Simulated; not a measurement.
Input:

K₂PdF₆:
Space group P-3m1 (No. 164); a = 5.7095 Å, b = 5.7095 Å, c = 4.6152 Å, α = 90.00°, β = 90.00°, γ = 120.00°

| atom | site | symmetry | x | y | z |
|---|---|---|---|---|---|
| K | 2d | 3m. | 0.6667 | 0.3333 | 0.2835 |
| Pd | 1a | -3m. | 0.0000 | 0.0000 | 0.0000 |
| F | 6i | .m. | 0.1627 | 0.3253 | 0.2264 |

This is the r²SCAN-relaxed structure.

All from the unnamed program at the r²SCAN level (PAW), unless another level is named. Give the hole effective mass with spin–orbit coupling.

3.8, 20, 20 mₑ (principal values).

And the weight of the conduction-edge state by species (Voronoi cells)?

Pd 53 %, F 45 %.

Predict the weight of the valence-edge state by species (Voronoi cells).

F 56 %, Pd 44 %.

The first step of the workflow began from a Materials Project structure, measured or hypothetical; the Crystallography Open Database files this formula in space group No. 164, but the cells were not matched. Whether it is the stable phase at ambient conditions was not checked. The cell was relaxed with r²SCAN under the symmetry of its start; whether a distortion lowers the energy is not shown. The run is not spin-polarised. Scalar-relativistic: spin–orbit coupling is off unless named, which matters more the heavier the elements.

Potentials: the later of the program's two PAW sets.

Edges and masses are those of Kohn–Sham bands, whose gap is no quasiparticle gap.
